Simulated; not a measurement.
Each is relaxed and computed with an electronic-structure code at the PBEsol level (PAW). Which is the only metal?
A) WO3, P2_1/c (W on 4e, O on 4e, O on 4e, O on 4e)
B) CdWO4, P2/c (Cd on 2f, W on 2e, O on 4g, O on 4g)
C) WC, zinc blende
D) SnC, wurtzite

C, WC, zinc blende. WC: metal; WO3: gap 1.66 eV; CdWO4: gap 2.92 eV (indirect); SnC: gap 0.97 eV (direct). Typed or built starts, not in the databases checked: WC, zinc blende; SnC, wurtzite. Not the usual ambient phase: WC, zinc blende. Standing as an ambient phase not checked: WO3, P2_1/c (W on 4e, O on 4e, O on 4e, O on 4e); CdWO4, P2/c (Cd on 2f, W on 2e, O on 4g, O on 4g). All cells were relaxed under the symmetry of their starts (and spin orders); stability against distortions was not tested throughout. Rows with no word on spin ran without spin polarisation. Spin–orbit coupling is left out wherever it is not named.

Potentials: the later of the program's two PAW sets.
